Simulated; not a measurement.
# How far is this LaIr₂ from the hull?

Level of theory: DFT PBE, scalar-relativistic, plane waves, PAW. All cells share a 420 eV cutoff and Γ-centred k meshes spaced at most about 0.3 Å⁻¹ (about 0.25 or finer for metals, 2π included). No spin polarisation.

Formation energies are uncorrected and refer to the elements' standard structures at the same level.

These are static total energies at zero pressure. These runs have no spin–orbit coupling, which can matter for Ir.

The competitors are the elements and 7 reference phases of this chemical system (from databases or known types: La3Ir, La3Ir2, La5Ir2, La5Ir3, La7Ir3, LaIr2, LaIr5), relaxed at the same level; other known phases may be missing.

The candidate was reached from: GdGa2 type (P6/mmm).

```cif
data_structure
_symmetry_space_group_name_H-M 'P 1'
_symmetry_Int_Tables_number 1
_cell_length_a 4.3154
_cell_length_b 4.3154
_cell_length_c 4.2532
_cell_angle_alpha 90.000
_cell_angle_beta 90.000
_cell_angle_gamma 120.000
_cell_volume 68.59
loop_
_atom_site_label
_atom_site_type_symbol
_atom_site_fract_x
_atom_site_fract_y
_atom_site_fract_z
_atom_site_occupancy
La1 La 0.00000 0.00000 0.00000 1
Ir1 Ir 0.33333 0.66667 0.50000 1
Ir2 Ir 0.66667 0.33333 0.50000 1
```

Task: Where does it stand against these competitors?

Result: Not the lowest form: another structure of the same formula lies lower. Its formation energy is -0.524 eV/atom. The lowest competing phase at this composition is this:

| phase | space group | source | share of atoms | ΔE_f (eV/atom) |
| --- | --- | --- | --- | --- |
| LaIr2 | Fd-3m (No. 227) | Materials Project | 1.0000 | -0.704 |

The candidate lies 180 meV/atom above this phase (179 meV/atom from unrounded values). The candidate matches no cell in the subsets of the Crystallography Open Database and the Materials Project at hand. It is metastable at best. Whether it is a true minimum wasn't tested by phonons. It has the AlB2 type.
